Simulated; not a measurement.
PtCCl₂O: do the settings matter for the field gradients?

Cell: an entry of the Crystallography Open Database (COD; perhaps a calculated or model structure) whose atoms were relaxed with PBE, the cell held.

```yaml
crystal:
  lattice:
    - [11.18300, 0.00000, 0.00000]
    - [0.00000, 11.18300, 0.00000]
    - [0.00000, 0.00000, 3.52500]
  atoms:
    - { symbol: Pt, position: [0.38613, 0.10986, 0.00000] }
    - { symbol: Pt, position: [0.89014, 0.38613, 0.50000] }
    - { symbol: Pt, position: [0.61387, 0.89014, 0.00000] }
    - { symbol: Pt, position: [0.10986, 0.61387, 0.50000] }
    - { symbol: C, position: [0.22329, 0.11753, 0.00000] }
    - { symbol: C, position: [0.88247, 0.22329, 0.50000] }
    - { symbol: C, position: [0.77671, 0.88247, 0.00000] }
    - { symbol: C, position: [0.11753, 0.77671, 0.50000] }
    - { symbol: Cl, position: [0.59847, 0.10225, 0.00000] }
    - { symbol: Cl, position: [0.89775, 0.59847, 0.50000] }
    - { symbol: Cl, position: [0.40153, 0.89775, 0.00000] }
    - { symbol: Cl, position: [0.10225, 0.40153, 0.50000] }
    - { symbol: Cl, position: [0.39311, 0.31377, 0.00000] }
    - { symbol: Cl, position: [0.68623, 0.39311, 0.50000] }
    - { symbol: Cl, position: [0.60689, 0.68623, 0.00000] }
    - { symbol: Cl, position: [0.31377, 0.60689, 0.50000] }
    - { symbol: O, position: [0.12075, 0.12423, 0.00000] }
    - { symbol: O, position: [0.87577, 0.12075, 0.50000] }
    - { symbol: O, position: [0.87925, 0.87577, 0.00000] }
    - { symbol: O, position: [0.12423, 0.87925, 0.50000] }
```

Sites (sets of like atoms) are named by element and the number of their first atom in this list.

Reference run. Method: Kohn–Sham DFT, PBE, plane waves and PAW, scalar-relativistic, 420 eV cutoff, Γ-centred 3×3×9 k-points, Fermi–Dirac smearing 0.05 eV.

Question: The input is changed as follows: `basis.ecutwfc`: not typed → 30; `scf.max_iter`: not typed → 50. What happens to V_zz (10²¹ V/m²) and η?

Answer: 

| site | atom | V_zz reference | η reference | V_zz changed | η changed |
| --- | --- | --- | --- | --- | --- |
| Pt | 1 | 9.39 | 0.81 | -26.1 | 0.38 |
| C | 5 | -5.55 | 0.08 | 14.53 | 0.01 |
| Cl9 | 9 | -20.0 | 0.51 | -8.43 | 0.17 |
| Cl13 | 13 | 34.7 | 0.03 | 6.03 | 0.21 |
| O | 17 | -0.76 | 0.90 | 6.63 | 0.00 |

The largest change of V_zz along a kept axis is on Cl13, from 34.7 to 6.03. In per cent, |V_zz| changes by -83 to -58 on Cl (all sites that start above 2, bar those whose gradient vanishes or changes sign or whose main axis turns by over 40°). Where |V_zz| stays above 0.1 and the axes keep their order, η moves most on O, from 0.90 to 0.00. V_zz changes sign on C (same axis), O (same axis). On Pt the largest principal value lies along another axis in the second run, so the two V_zz can't be compared directly. At these positions, which the reference run relaxed to, the changed run has forces up to 200.0 eV/Å, so its atoms aren't at their own equilibrium. Its pressure is -983 GPa, against 1 GPa in the reference run. The gap closes in the changed run, so its gradients also hang on the k-mesh and the smearing. New warnings: cutoff below recommended. The changed input holds a cutoff far too low, so its numbers aren't properties of the crystal.

On the reference run: Spin–orbit coupling is left out, which by the program's warning shifts gradients at and beside heavy atoms such as Pt by some per cent, and by up to a factor of two. The database positions were far from equilibrium, so the relaxed structure may not be the compound's real one.

Of two timed runs behind this (inputs of 20 atoms), the shorter needed 3.7 s of wall time and the longer 2 min, on 2 threads of Arm Neoverse V2. Launch command: `dft run input.yaml --threads 2 --pin off --max-ram 5120MiB --backend cpu --events-out ev --progress --plain --runs-dir out`. The hosts were shared, so the times are rough. The program was a development build.
